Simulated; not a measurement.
**Is this Yb2SnSe stable against decomposition?**

Theory: DFT PBE, scalar-relativistic, plane waves, PAW. Settings: cutoff 420 eV, Γ-centred meshes spaced at most about 0.3 Å⁻¹, and about 0.25 Å⁻¹ or finer for metals (2π included), Gaussian smearing. No spin polarisation.

Energies over the elements count from the elements' standard structures at the same level, with no fitted energy shifts. The references include grey tin.

All energies are static (0 K, no zero-point motion). In such compounds of Yb a zero gap at this level may well be an artefact, since no Hubbard U is applied. The reference form of Se is held partly by dispersion forces, which this level lacks.

The competitors are the elements and 13 reference phases of this chemical system (from databases or known types, among them Sn3Se, SnSe, SnSe2, Yb2Se3, Yb2Sn, Yb3Se4, Yb3Sn5, Yb5Sn3), relaxed at the same level; other known phases may be missing.

The candidate was reached from: La2MgAl type (P4/mmm).

```cif
data_structure
_symmetry_space_group_name_H-M 'P4/mmm'
_symmetry_Int_Tables_number 123
_cell_length_a 3.5737
_cell_length_b 3.5737
_cell_length_c 8.0375
_cell_angle_alpha 90.000
_cell_angle_beta 90.000
_cell_angle_gamma 90.000
_cell_volume 102.65
loop_
_atom_site_label
_atom_site_type_symbol
_atom_site_symmetry_multiplicity
_atom_site_Wyckoff_symbol
_atom_site_fract_x
_atom_site_fract_y
_atom_site_fract_z
_atom_site_occupancy
Yb1 Yb 2 h 0.50000 0.50000 0.27524 1
Sn1 Sn 1 a 0.00000 0.00000 0.00000 1
Se1 Se 1 b 0.00000 0.00000 0.50000 1
```

The lowest competing mixture at this composition:

```
phase       space group  source  share of atoms  ΔE_f (eV/atom)
 YbSe   Fm-3m (No. 225)     COD          0.5000          -1.929
 YbSn  P4/mmm (No. 123)     COD          0.5000          -0.617
```

Question: What are the hull's energy here, the candidate's formation energy and its margin?

Answer: The hull lies at -1.273 eV/atom, the weighted sum of the last column. The candidate has -1.067 eV/atom, which is 0.21 eV/atom above it. The candidate matches no cell in the subsets of the Crystallography Open Database and the Materials Project at hand. The margin is far too high for a likely synthesis.
